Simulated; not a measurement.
Theory: DFT PBE, scalar-relativistic, plane waves, PAW, and for the lanthanide a 4f-in-core norm-conserving potential. Settings: cutoff 690 eV, Γ-centred meshes spaced at most about 0.3 Å⁻¹, and about 0.25 Å⁻¹ or finer for metals (2π included), Gaussian smearing. No spin polarisation.

These are static total energies at zero pressure.

Two relaxed structures of SmO3:

A. Space group Pm-3m (No. 221), cubic, a = 3.548 Å. Around Sm lie 12 O at 2.51 Å; O has 4 Sm at 2.51 Å and 8 O at 2.51 Å.

B. Space group P4/mmm (No. 123), tetragonal, a = 3.525 Å, c = 4.440 Å. Around Sm lie 2 O at 2.22 Å and 8 O at 2.60 Å; around O on a site of symmetry 4mm lie 1 O at 1.48 Å and 4 Sm at 2.60 Å; around O on a site of symmetry 4/mmm lie 2 Sm at 2.22 Å.

**Question.** Which would you expect to be lower, and how large is the difference?

**Answer.** B is lower, by 145 meV/atom. A has space group Pm-3m (No. 221), 11.2 Å³/atom and no gap on its mesh; B has space group P4/mmm (No. 123), 13.8 Å³/atom and no gap. Counting O atoms around Sm (those within 1.25 times the shortest such distance or 1.15 times the sum of covalent radii, 1.27 where that leaves under three; a plus sign parts nearer from farther groups), A has Sm 12 and B has Sm 2+8. B holds O–O pairs (shortest 1.48 Å, as in peroxide); in A the shortest O–O distance is 2.51 Å. The lower one is the more open, so pressure narrows the difference. Both come from invented guesses. The lowest form computed isn't among them: it has space group P1 (No. 1), 13.4 Å³/atom and lies 0.44 eV/atom below the best shown.

In Pm-3m, P4/mmm an odd number of valence electrons (the lanthanide is held trivalent, its 4f shell in the core) allows no gap without spin; another valence of the lanthanide, a larger cell or a magnetic state could open one. Cells relaxed within their symmetry can be saddle points. Some candidate types were left out of the draw beforehand, so a known form may be missing.

The lanthanide is trivalent by construction, without f bands, f moments or other valences.
